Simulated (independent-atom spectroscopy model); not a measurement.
Simulated: angle-resolved photoelectron peak ratio of a uniform film on a substrate, with effective attenuation lengths from TPP-2M inelastic mean free paths (nominal band gaps) corrected for elastic scattering by the single-scattering albedo, Dirac-Hartree-Slater cross sections, magic-angle geometry in the dipole approximation. Angles are from the surface normal. Film Si₃N₄ (2.83 g/cm³) on GaN (6.15 g/cm³), photon energy 1486.7 eV, peaks Si 2s (film) and Ga 2p3/2 (substrate).

Attenuation lengths: 2.80 nm for the film peak in the film, 0.959 nm for the substrate peak in the film and 0.707 nm in the substrate.

**Question.** The model is R = R∞·[1 − exp(−d/(L_f cos θ))]/exp(−d/(L_s cos θ)), with L_f and L_s the lengths of the film and substrate peaks in the film, and R∞ = 0.1464 the ratio of the two bulk signals. How thick is the film?

```tsv
emission angle (°)	film/substrate ratio
0	2.48
10	2.63
20	3.16
30	4.41
40	7.60
45	11.2
50	18.3
55	35.0
```

**Answer.** d = 3.1 nm. At normal emission 1 − exp(−d/L_f) = 0.670 and exp(−d/L_s) = 0.0395, which gives R ≈ 2.48.
